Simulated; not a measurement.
Computed with an electronic-structure code, not measured. Plane-wave DFT: an element X is put into a periodic supercell of the crystal below and the atoms relax. X is one of the candidates, and is told by the neutral defect's formation energy over the elements (uncorrected), its moments where the run had spin, and its relaxed neighbours, eight at most.

```
cell
1.0
     0.0000    3.5412    3.5412
     3.5412    0.0000    3.5412
     3.5412    3.5412    0.0000
Cu Pd Yb
4 1 1
Direct
  0.6243 0.1272 0.6243
  0.6243 0.6243 0.1272
  0.6243 0.6243 0.6243
  0.1272 0.6243 0.6243
  0.2500 0.2500 0.2500
  0.0000 0.0000 0.0000
```

host atoms in supercell: 24
functional: PBE
wave cutoff: 420 eV
k mesh: 3, 3, 3
k shift: 0, 0, 0 mesh steps
gaussian smearing: 0.05 eV
start displacement: 0 angstrom
electrons started on: no chosen atoms
candidate elements: N, F, Na, Y, Zr, Ba
found formation energy: 3.701 eV

```csv
supercell vector,supercell times a (host cell vectors),supercell times b (host cell vectors),supercell times c (host cell vectors)
A,1,1,-1
B,-1,1,1
C,1,-1,1
```

```
change element  change kind  change place a (host cell vectors)  change place b (host cell vectors)  change place c (host cell vectors)
             X        on Cu                              0.6242                              0.1272                              0.6242
```

```csv
found neighbour element,found neighbour distance (angstrom)
Cu,2.661
Cu,2.661
Cu,2.661
Cu,2.697
Cu,2.697
Cu,2.697
Yb,3.018
Yb,3.018
```

Problem. Which element is X?

Solution. Ba.

Caveats: 4f shell without a U, which puts 4f levels too near the Fermi level; the atoms kept the symmetry of the start, so a distorted state could lie lower; the supercell is small.

Wall-clock times: PBE single point (24 atoms), 12 s; PBE cell relaxation (6 atoms), 18 s; PBE relaxation (24 atoms), 2 min. They ran on 8 threads of AMD EPYC 7R43 (Zen 3). Launch command: `dft run input.yaml --threads 8 --pin off --max-ram 14336MiB --backend cpu --events-out ev --progress --plain --runs-dir out`. The times give a sense of scale, and aren't a controlled comparison. The machines were shared, and the program was a development build.
